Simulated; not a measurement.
Bi:
```
Bi
1.0
    4.57784     0.00000     0.00000
    0.00000     4.86058     0.00000
    0.00000     0.00000    33.00000
Bi
4
Direct
  0.00000   0.02149   0.55300
  0.50000   0.52149   0.44700
  0.50000   0.59837   0.53804
  0.00000   0.09837   0.46196
```
The layer is periodic in x and y and isolated along z.

Relaxed with PBE. Special points in fractions of this cell's reciprocal vectors: Γ (0.000, 0.000, 0.000); X (0.500, 0.000, 0.000); S (0.500, 0.500, 0.000); Y (0.000, 0.500, 0.000).

Task: List the band energies nearest the valence-band maximum at these points for plane-wave PAW PBE.

Result: In eV from the valence-band maximum; about four levels below and three above (degenerate sets whole), none deeper than 8.9 eV; points with the same levels are listed once.

```tsv
k	below	above
Γ	-2.59 -1.45 -1.28 -0.67	0.57 2.27 2.50
X	-1.53 -1.53 -1.09 -1.09	0.60 0.60 0.93 0.93
S	-3.10 -3.10 -1.76 -1.76	1.91 1.91 3.33 3.33
Y	-1.09 -1.09 -0.91 -0.91	0.75 0.75 1.25 1.25
```

Space group Pmn2_1 (polar puckered (GeS)-type). The layer was typed in or built on a layer type; whether it exists free-standing was not checked. Symmetry was held in the PBE relaxation; its stability against distortions is not shown here. Spin–orbit coupling is left out wherever it is not named.

Potentials: the later of the program's two PAW sets.
